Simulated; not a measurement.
Input:

Input:
```yaml
crystal:
  lattice:
    - [7.486713463, 0.0, 0.0]
    - [0.0, 7.486713463, 0.0]
    - [0.0, 0.0, 7.486713463]
  atoms:
    - { symbol: Zn, position: [0.5, 0.5, 0.5] }
    - { symbol: Zn, position: [0.0, 0.5, 0.0] }
    - { symbol: Zn, position: [0.0, 0.0, 0.5] }
    - { symbol: Zn, position: [0.5, 0.0, 0.0] }
    - { symbol: N, position: [0.676479282, 0.176479282, 0.323520718] }
    - { symbol: N, position: [0.323520718, 0.823520718, 0.676479282] }
    - { symbol: N, position: [0.823520718, 0.823520718, 0.823520718] }
    - { symbol: N, position: [0.176479282, 0.176479282, 0.176479282] }
    - { symbol: N, position: [0.176479282, 0.323520718, 0.676479282] }
    - { symbol: N, position: [0.823520718, 0.676479282, 0.323520718] }
    - { symbol: N, position: [0.323520718, 0.676479282, 0.176479282] }
    - { symbol: N, position: [0.676479282, 0.323520718, 0.823520718] }
    - { symbol: O, position: [0.5560298736, 0.2083434404, 0.8178122362] }
    - { symbol: O, position: [0.4439701264, 0.7916565596, 0.1821877638] }
    - { symbol: O, position: [0.9439701264, 0.7916565596, 0.3178122362] }
    - { symbol: O, position: [0.0560298736, 0.2083434404, 0.6821877638] }
    - { symbol: O, position: [0.0560298736, 0.2916565596, 0.1821877638] }
    - { symbol: O, position: [0.9439701264, 0.7083434404, 0.8178122362] }
    - { symbol: O, position: [0.4439701264, 0.7083434404, 0.6821877638] }
    - { symbol: O, position: [0.5560298736, 0.2916565596, 0.3178122362] }
    - { symbol: O, position: [0.8178122362, 0.5560298736, 0.2083434404] }
    - { symbol: O, position: [0.1821877638, 0.4439701264, 0.7916565596] }
    - { symbol: O, position: [0.3178122362, 0.9439701264, 0.7916565596] }
    - { symbol: O, position: [0.6821877638, 0.0560298736, 0.2083434404] }
    - { symbol: O, position: [0.1821877638, 0.0560298736, 0.2916565596] }
    - { symbol: O, position: [0.8178122362, 0.9439701264, 0.7083434404] }
    - { symbol: O, position: [0.6821877638, 0.4439701264, 0.7083434404] }
    - { symbol: O, position: [0.3178122362, 0.5560298736, 0.2916565596] }
    - { symbol: O, position: [0.2083434404, 0.8178122362, 0.5560298736] }
    - { symbol: O, position: [0.7916565596, 0.1821877638, 0.4439701264] }
    - { symbol: O, position: [0.7916565596, 0.3178122362, 0.9439701264] }
    - { symbol: O, position: [0.2083434404, 0.6821877638, 0.0560298736] }
    - { symbol: O, position: [0.2916565596, 0.1821877638, 0.0560298736] }
    - { symbol: O, position: [0.7083434404, 0.8178122362, 0.9439701264] }
    - { symbol: O, position: [0.7083434404, 0.6821877638, 0.4439701264] }
    - { symbol: O, position: [0.2916565596, 0.3178122362, 0.5560298736] }
kpoints:
  mp_grid: { grid: [4, 4, 4] }
hamiltonian:
  xc: r2scan
  pseudopotentials: { kind: paw }
scf:
  occupations: { method: gaussian, width: 0.01 }
relax:
  f_tol: 0.01
  max_steps: 60
  cell: { stress_tol: 0.03 }
output: { eigenvalues: true }
```

Output (shortened):

```
Pseudopotential: Zn, paw, valence charge 12
Pseudopotential: N, paw, valence charge 5
Pseudopotential: O, paw, valence charge 6
Functional definition: r2SCAN
Crystal: 36 atoms, lattice volume = 419.637 Å³
Basis set: ecut = 500 eV, 10779 PW (Γ), exchange–correlation on 240×240×240 points (64 copies of the dense FFT grid, shifted against one another)
Bands: 152, of which v1, the nominal top of the filled ones, is band 116 counted from 1 (115 counted from 0)
Symmetry: 24 space group operations
Space group: Pa-3 (ITA 205), of the structure as read, at distance tolerance 7.5e-5 Å
k-points: 11 of 64
SCF iter   1: F=—  HF=-29985.266651 eV  |F-HF|=—  |Δ(HF+E_count)|=         —  Δρ=1.29e-2  dr2=3.47e-1  dr2_τ=3.82e0  ethr=1.77e-3  ⟨swp⟩=6.2  Hψ=6697  notcnv=0  defer=152
preconditioner: auto → Resta (q_TF=auto, 2.472 Å⁻¹)
SCF iter   2: F=—  HF=-29985.608614 eV  |F-HF|=—  |Δ(HF+E_count)|=   3.42e-1  Δρ=4.36e-3  dr2=2.16e-2  dr2_τ=1.06e-2  ethr=1.50e-4  ⟨swp⟩=2.4  Hψ=3226  notcnv=0  defer=296
SCF iter   3: F=—  HF=-29985.602175 eV  |F-HF|=—  |Δ(HF+E_count)|=   6.44e-3  Δρ=2.86e-3  dr2=1.21e-2  dr2_τ=7.67e-4  ethr=9.32e-6  ⟨swp⟩=2.0  Hψ=2402  notcnv=0  defer=296
SCF iter   4: F=—  HF=-29985.600454 eV  |F-HF|=—  |Δ(HF+E_count)|=   1.72e-3  Δρ=4.34e-4  dr2=6.23e-4  dr2_τ=2.55e-4  ethr=5.22e-6  ⟨swp⟩=2.0  Hψ=2136  notcnv=0  defer=296
SCF iter   5: F=—  HF=-29985.600394 eV  |F-HF|=—  |Δ(HF+E_count)|=   6.01e-5  Δρ=1.76e-4  dr2=8.37e-5  dr2_τ=1.75e-5  ethr=2.68e-7  ⟨swp⟩=2.0  Hψ=2652  notcnv=0  defer=296
SCF iter   6: F=—  HF=-29985.600117 eV  |F-HF|=—  |Δ(HF+E_count)|=   2.77e-4  Δρ=5.83e-5  dr2=1.21e-5  dr2_τ=1.19e-6  ethr=3.61e-8  ⟨swp⟩=2.0  Hψ=2212  notcnv=0  defer=296
SCF iter   7: F=—  HF=-29985.600129 eV  |F-HF|=—  |Δ(HF+E_count)|=   1.15e-5  Δρ=9.18e-6  dr2=4.90e-7  dr2_τ=4.36e-8  ethr=5.21e-9  ⟨swp⟩=2.0  Hψ=2379  notcnv=0  defer=296
SCF iter   8: F=-29985.600129 eV  HF=-29985.600129 eV  |F-HF|=1.41e-7  |Δ(HF+E_count)|=   5.22e-7  Δρ=3.22e-6  dr2=7.88e-8  dr2_τ=1.85e-9  ethr=4.31e-11  ⟨swp⟩=15.0  Hψ=8781  notcnv=0
SCF 1 converged in 8 iterations: F = -29985.600129 eV  dr2 = 7.88e-8
relax step   1: F+E_penalty+E_count = -29985.60012939 eV  Δ(F+E_penalty+E_count) = +0.000e0 eV  max|allowed force component| = 1.528e-4 eV/Å  Δτ_max = 0.0000 Å  P = +0.005 GPa  Ω = 419.637 Å³  (8 SCF iters, dr2 threshold 1.00e-7 eV, accepted)
Crystal: 36 atoms, lattice volume = 419.637 Å³
iter 1 solved again at ethr=1.08e-7 eV; its pass at ethr=3.10e-3 eV (dr2=2.51e-4 eV) is discarded
SCF iter   1: F=—  HF=-29985.600454 eV  |F-HF|=—  |Δ(HF+E_count)|=         —  Δρ=3.28e-6  dr2=7.86e-8  dr2_τ=1.89e-9  ethr=1.08e-7  ⟨swp⟩=6.7  Hψ=12857  notcnv=0
preconditioner: auto → Resta (q_TF=auto, 2.472 Å⁻¹)
SCF iter   2: F=—  HF=-29985.600129 eV  |F-HF|=—  |Δ(HF+E_count)|=   3.25e-4  Δρ=2.26e-6  dr2=4.30e-8  dr2_τ=9.45e-10  ethr=3.39e-11  ⟨swp⟩=3.0  Hψ=3039  notcnv=0
SCF iter   3: F=—  HF=-29985.600129 eV  |F-HF|=—  |Δ(HF+E_count)|=   8.12e-8  Δρ=2.10e-6  dr2=1.46e-8  dr2_τ=2.42e-9  ethr=1.85e-11  ⟨swp⟩=2.0  Hψ=2737  notcnv=0
SCF iter   4: F=—  HF=-29985.600129 eV  |F-HF|=—  |Δ(HF+E_count)|=   1.84e-9  Δρ=5.41e-7  dr2=1.39e-9  dr2_τ=1.23e-10  ethr=6.31e-12  ⟨swp⟩=2.0  Hψ=2410  notcnv=0
SCF iter   5: F=—  HF=-29985.600129 eV  |F-HF|=—  |Δ(HF+E_count)|=   2.83e-9  Δρ=4.08e-7  dr2=5.20e-10  dr2_τ=6.92e-11  ethr=1.00e-12  ⟨swp⟩=2.2  Hψ=2762  notcnv=0
SCF iter   6: F=-29985.600129 eV  HF=-29985.600129 eV  |F-HF|=1.16e-10  |Δ(HF+E_count)|=  1.20e-10  Δρ=1.41e-7  dr2=4.54e-11  dr2_τ=6.71e-12  ethr=1.00e-12  ⟨swp⟩=4.5  Hψ=7067  notcnv=0
SCF 2 converged in 6 iterations: F = -29985.600129 eV  dr2 = 4.54e-11
relax step   2: F+E_penalty+E_count = -29985.60012940 eV  Δ(F+E_penalty+E_count) = -1.533e-8 eV  max|allowed force component| = 1.572e-4 eV/Å  Δτ_max = 0.0000 Å  P = +0.005 GPa  Ω = 419.637 Å³  stress off target by 5.11e-3 GPa  SCF on the basis re-selected at …
basis re-selected at this cell: Δ(F+E_penalty+E_count) = -1.533e-8 eV, ΔP =  0.000 GPa vs the last step
the relaxation is at rest under the 24 symmetry operations that the run kept from its start: a minimum is not shown …
SCF converged after 6 iterations
Free energy (F): -29985.600129 eV
Harris-Foulkes:  -29985.600129 eV  (|F-HF|=1.16e-10)
Internal energy: -29985.600129 eV  (E = F + TS)
E sigma→0 (E₀):  -29985.600129 eV
Fermi energy:    4.158229 eV
--- Per-component energies (eV) ---
  E_band       = -1484.590199
  E_kinetic    = 5780.735140
  E_local      = -22065.436864  (includes V_loc(G=0)·N_el)
  E_nonlocal   = 4015.062078
  E_hartree    = 8337.801051
  E_xc         = -2682.919517
  E_vxc        = -3374.294377  (∫ρ·V_xc dr)
  E_paw        = -12302.269455  (= ΣΔE_a)
  E_vpaw       = -2739.787623  (= ΣTr[D̂ρ^β])
  E_aug_tail   = 0.024063  (compensation charges beyond the density's cutoff)
  E_vtau       = 223.505963  (kinetic-family band-sum trace: ∫τ·v_τ [+ j·A + Jᵃ·Aᵃ] dr)
  E_ewald      = -11066.863051
  E_core_change = -1.733574  (= ΣΔE_core)
  E_smearing   =  0.000000  (= −TS)
  E_closure    = 0.000000  (closes the sum)
  Σ components = -29985.600129   (vs F -29985.600129, Δ=0.00e0)
  [band-id]    e_kinetic+e_local+e_nonlocal+2·e_hartree+e_vxc+e_vpaw+e_augmentation_tail+e_vtau = -1484.589519   (vs E_band -1484.590199, Δ=6.80e-4)
--- Forces (eV/Å), atoms counted from 1 ---
  atom   1  Zn     0.00000000     0.00000000     0.00000000
  atom   2  Zn     0.00000000     0.00000000     0.00000000
  atom   3  Zn     0.00000000     0.00000000     0.00000000
  atom   4  Zn     0.00000000     0.00000000     0.00000000
  atom   5  N      0.00013314     0.00013314    -0.00013314
  atom   6  N     -0.00013314    -0.00013314     0.00013314
  atom   7  N     -0.00013314    -0.00013314    -0.00013314
  atom   8  N      0.00013314     0.00013314     0.00013314
  atom   9  N      0.00013314    -0.00013314     0.00013314
  atom  10  N     -0.00013314     0.00013314    -0.00013314
  atom  11  N     -0.00013314     0.00013314     0.00013314
  atom  12  N      0.00013314    -0.00013314    -0.00013314
  atom  13  O     -0.00003962     0.00011737     0.00015722
  atom  14  O      0.00003962    -0.00011737    -0.00015722
  atom  15  O      0.00003962    -0.00011737     0.00015722
  atom  16  O     -0.00003962     0.00011737    -0.00015722
  atom  17  O     -0.00003962    -0.00011737    -0.00015722
  atom  18  O      0.00003962     0.00011737     0.00015722
  atom  19  O      0.00003962     0.00011737    -0.00015722
  atom  20  O     -0.00003962    -0.00011737     0.00015722
  atom  21  O      0.00015722    -0.00003962     0.00011737
  atom  22  O     -0.00015722     0.00003962    -0.00011737
  atom  23  O      0.00015722     0.00003962    -0.00011737
  atom  24  O     -0.00015722    -0.00003962     0.00011737
  atom  25  O     -0.00015722    -0.00003962    -0.00011737
  atom  26  O      0.00015722     0.00003962     0.00011737
  atom  27  O     -0.00015722     0.00003962     0.00011737
  atom  28  O      0.00015722    -0.00003962    -0.00011737
  atom  29  O      0.00011737     0.00015722    -0.00003962
  atom  30  O     -0.00011737    -0.00015722     0.00003962
  atom  31  O     -0.00011737     0.00015722     0.00003962
  atom  32  O      0.00011737    -0.00015722    -0.00003962
  atom  33  O     -0.00011737    -0.00015722    -0.00003962
  atom  34  O      0.00011737     0.00015722     0.00003962
  atom  35  O      0.00011737    -0.00015722     0.00003962
  atom  36  O     -0.00011737     0.00015722    -0.00003962
  max |Σ_I F_I| component: 1.65e-18 eV/Å
--- Stress (GPa, compression-positive) ---
        0.005109       0.000000       0.000000
        0.000000       0.005109       0.000000
        0.000000       0.000000       0.005109
  P = ⅓ Tr σ = 0.0051 GPa (0.051 kbar)
--- Band table (eV; the first three rows and the last of 11) ---
  k-point 0: bands = ["-25.0691", "-24.9814", "-24.9814", "-24.9814", "-24.9402", "-24.9402", "-24.9402", "-24.9296", "-19.3067", "-19.3067", "-19.3067", "-19.2531", "-19.2531", "-19.2531", "-19.1975", "-19.1975", "-19.1487", "-19.1487", "-19.1487", …
  k-point 1: bands = ["-25.0572", "-24.9957", "-24.9763", "-24.9747", "-24.9485", "-24.9451", "-24.9376", "-24.9289", "-19.3197", "-19.3185", "-19.2767", "-19.2501", "-19.2449", "-19.2353", "-19.1994", "-19.1859", "-19.1551", "-19.1415", "-19.1361", …
  k-point 2: bands = ["-25.0275", "-25.0275", "-24.9635", "-24.9635", "-24.9592", "-24.9592", "-24.9322", "-24.9322", "-19.3287", "-19.3287", "-19.2467", "-19.2467", "-19.2114", "-19.2114", "-19.1928", "-19.1928", "-19.1697", "-19.1697", "-19.1123", …
  k-point 10: bands = ["-24.9725", "-24.9725", "-24.9725", "-24.9725", "-24.9694", "-24.9694", "-24.9694", "-24.9694", "-19.2424", "-19.2424", "-19.2424", "-19.2424", "-19.2266", "-19.2266", "-19.2266", "-19.2266", "-19.1319", "-19.1319", "-19.1319", …
--- Relaxed structure (1 steps of the walk, 1 accepted, 1 SCFs on fresh bases) ---
  F+E_penalty+E_count = -29985.60012940 eV   max|allowed force component| = 1.572e-4 eV/Å   (the final SCF, on the basis selected at the relaxed cell)
  cell:  # Å, volume = 419.6369 Å³
    - [7.486713463, 0.0, 0.0]
    - [0.0, 7.486713463, 0.0]
    - [0.0, 0.0, 7.486713463]
  atoms:
    - { symbol: Zn, position: [0.5, 0.5, 0.5] }
    - { symbol: Zn, position: [0.0, 0.5, 0.0] }
    - { symbol: Zn, position: [0.0, 0.0, 0.5] }
    - { symbol: Zn, position: [0.5, 0.0, 0.0] }
    - { symbol: N, position: [0.676479282, 0.17647928200000002, 0.323520718] }
    - { symbol: N, position: [0.323520718, 0.8235207180000002, 0.676479282] }
    - { symbol: N, position: [0.8235207180000002, 0.8235207180000002, 0.8235207180000002] }
    - { symbol: N, position: [0.17647928200000002, 0.17647928200000002, 0.17647928200000002] }
    - { symbol: N, position: [0.17647928200000002, 0.323520718, 0.676479282] }
    - { symbol: N, position: [0.8235207180000002, 0.676479282, 0.323520718] }
    - { symbol: N, position: [0.323520718, 0.676479282, 0.17647928200000002] }
    - { symbol: N, position: [0.676479282, 0.323520718, 0.8235207180000002] }
    - { symbol: O, position: [0.5560298736000001, 0.20834344040000002, 0.8178122362000001] }
    - { symbol: O, position: [0.44397012640000005, 0.7916565596, 0.18218776380000004] }
    - { symbol: O, position: [0.9439701264000001, 0.7916565596, 0.31781223620000004] }
    - { symbol: O, position: [0.05602987360000001, 0.20834344040000002, 0.6821877638000001] }
    - { symbol: O, position: [0.05602987360000001, 0.29165655960000003, 0.18218776380000004] }
    - { symbol: O, position: [0.9439701264000001, 0.7083434404000001, 0.8178122362000001] }
    - { symbol: O, position: [0.44397012640000005, 0.7083434404000001, 0.6821877638000001] }
    - { symbol: O, position: [0.5560298736000001, 0.29165655960000003, 0.31781223620000004] }
    - { symbol: O, position: [0.8178122362000001, 0.5560298736000001, 0.20834344040000002] }
    - { symbol: O, position: [0.18218776380000004, 0.44397012640000005, 0.7916565596] }
    - { symbol: O, position: [0.31781223620000004, 0.9439701264000001, 0.7916565596] }
    - { symbol: O, position: [0.6821877638000001, 0.05602987360000001, 0.20834344040000002] }
    - { symbol: O, position: [0.18218776380000004, 0.05602987360000001, 0.29165655960000003] }
    - { symbol: O, position: [0.8178122362000001, 0.9439701264000001, 0.7083434404000001] }
    - { symbol: O, position: [0.6821877638000001, 0.44397012640000005, 0.7083434404000001] }
    - { symbol: O, position: [0.31781223620000004, 0.5560298736000001, 0.29165655960000003] }
    - { symbol: O, position: [0.20834344040000002, 0.8178122362000001, 0.5560298736000001] }
    - { symbol: O, position: [0.7916565596, 0.18218776380000004, 0.44397012640000005] }
    - { symbol: O, position: [0.7916565596, 0.31781223620000004, 0.9439701264000001] }
    - { symbol: O, position: [0.20834344040000002, 0.6821877638000001, 0.05602987360000001] }
    - { symbol: O, position: [0.29165655960000003, 0.18218776380000004, 0.05602987360000001] }
    - { symbol: O, position: [0.7083434404000001, 0.8178122362000001, 0.9439701264000001] }
    - { symbol: O, position: [0.7083434404000001, 0.6821877638000001, 0.44397012640000005] }
    - { symbol: O, position: [0.29165655960000003, 0.31781223620000004, 0.5560298736000001] }
```

Cost: about 4 core-minutes (a rough figure) on shared cores.

The first step of the workflow began from a Materials Project structure, measured or hypothetical; the Crystallography Open Database copy checked does not list it. Whether it is the stable phase at ambient conditions was not checked. The cell was relaxed with r²SCAN under the symmetry of its start; whether a distortion lowers the energy is not shown.

Potentials: the later of the program's two PAW sets.

The program is a plane-wave DFT code.
